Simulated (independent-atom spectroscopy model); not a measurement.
# X-ray reflectivity of TaN / MgF₂ / In / Sc / Al₂O₃

Calculated: specular X-ray reflectivity by Parratt recursion with Névot-Croce roughness and Henke factors; no beam divergence or background; θ is the grazing angle of incidence, not 2θ. Photon energy 8047.8 eV; layers from the top.

| layer | density (g/cm³) | thickness (nm) | roughness of its top (nm) |
| --- | --- | --- | --- |
| TaN | 13.59 | 6.9 | 0.54 |
| MgF₂ | 2.81 | 4.74 | 0.11 |
| In | 6.31 | 34.8 | 0.11 |
| Sc | 2.59 | 14.9 | 0.99 |
| Al₂O₃ | 3.95 | substrate | 0.71 |

```
θ (°)  log₁₀ R
 0.07    -0.01
 0.09    -0.01
 0.11    -0.02
 0.13    -0.02
 0.15    -0.02
 0.17    -0.03
 0.19    -0.03
 0.21    -0.04
 0.23    -0.04
 0.25    -0.05
 0.27    -0.05
 0.29    -0.06
 0.31    -0.08
 0.33    -0.13
 0.35    -0.22
 0.37    -0.25
 0.39    -0.26
 0.41    -0.25
 0.43    -0.29
 0.45    -0.34
 0.47    -0.33
 0.49    -0.38
 0.51    -0.48
 0.53    -0.52
 0.55    -0.56
 0.57    -0.69
 0.59    -0.83
 0.61    -0.94
 0.63    -1.07
 0.65    -1.24
 0.67    -1.49
 0.69    -1.85
 0.71    -2.05
 0.73    -2.24
 0.75    -3.07
 0.77    -3.25
 0.79    -2.69
 0.81    -2.84
 0.83    -2.65
 0.85    -2.34
 0.87    -2.27
 0.89    -2.30
 0.91    -2.30
 0.93    -2.31
 0.95    -2.29
 0.97    -2.23
 0.99    -2.27
 1.01    -2.40
 1.03    -2.36
 1.05    -2.27
```

The reflectivity stays below one half from 0.45° on. Away from its ends the grid shows 4 minima deeper than 0.02 in log₁₀ R, and log₁₀ R is -2.3 at 1.05°. Above the critical angle this step would barely resolve the fastest fringes.
